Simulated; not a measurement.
Ge3H:
```
CELL_PARAMETERS angstrom
      4.06820     0.00000     0.00000
     -2.03410     3.52317     0.00000
      0.00000     0.00000    47.00000
ATOMIC_POSITIONS crystal
  Ge 0.00000 0.00000 0.42166
  Ge 0.33333 0.66667 0.43843
  Ge 0.33333 0.66667 0.49117
  Ge 0.66667 0.33333 0.50883
  Ge 0.66667 0.33333 0.56157
  Ge 0.00000 0.00000 0.57834
  H  0.00000 0.00000 0.38849
  H  0.00000 0.00000 0.61151
```
Free-standing layer in the xy plane with vacuum along z and no interaction between images.

Relaxed with PBE. Special points in fractions of this cell's reciprocal vectors: Γ (0.000, 0.000, 0.000); M (0.500, 0.000, 0.000); K (0.333, 0.333, 0.000).

List the band energies nearest the valence-band maximum at these points for PBE in a plane-wave PAW code.

In eV from the valence-band maximum; about four levels below and three above (degenerate sets whole), none deeper than 8.9 eV; points with the same levels are listed once.

```csv
k,below,above
Γ,-0.54 -0.54 0.00 0.00,0.36 0.60 0.70
M,-2.51 -2.00 -1.89 -1.36,1.07 1.24 1.60
K,-3.60 -3.00 -2.21 -2.21,2.46 2.46 2.69
```

Space group P-3m1 (diamond (111) sheet of 3 bilayers). The layer was typed in or built on a layer type; whether it exists free-standing was not checked. The cell was relaxed with PBE under the symmetry of its start; its stability against distortions is not shown here. Scalar-relativistic: spin–orbit coupling is off unless named, which matters more the heavier the elements.

Potentials: the later of the program's two PAW sets.
